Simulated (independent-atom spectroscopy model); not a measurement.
X-ray reflectivity of ZnO / SrTiO₃

Simulated: specular X-ray reflectivity by Parratt recursion with Névot-Croce roughness and Henke factors; no beam divergence or background; θ is the grazing angle of incidence, not 2θ. Photon energy 8047.8 eV; layers from the top.

```
 layer  density (g/cm³)  thickness (nm)  roughness of its top (nm)
   ZnO             5.44            18.3                       0.77
SrTiO₃             5.12       substrate                       0.71
```

(θ (°), log₁₀ R): (0.100, -0.01), (0.150, -0.01), (0.200, -0.01), (0.250, -0.02), (0.300, -0.05), (0.350, -0.73), (0.400, -1.30), (0.450, -1.55), (0.500, -1.84), (0.550, -2.15), (0.600, -2.33), (0.650, -2.47), (0.700, -2.67), (0.750, -2.90), (0.800, -3.06), (0.850, -3.16), (0.900, -3.30), (0.950, -3.50), (1.000, -3.67), (1.050, -3.77), (1.100, -3.87), (1.150, -4.03), (1.200, -4.22), (1.250, -4.37), (1.300, -4.45), (1.350, -4.56), (1.400, -4.73), (1.450, -4.92), (1.500, -5.04), (1.550, -5.11), (1.600, -5.25), (1.650, -5.44), (1.700, -5.62), (1.750, -5.72), (1.800, -5.80), (1.850, -5.96), (1.900, -6.17), (1.950, -6.34), (2.000, -6.42), (2.050, -6.53)

The reflectivity stays below one half from 0.35° on. Away from its ends the grid shows no minima deeper than 0.02 in log₁₀ R, and log₁₀ R is -6.5 at 2.05°.
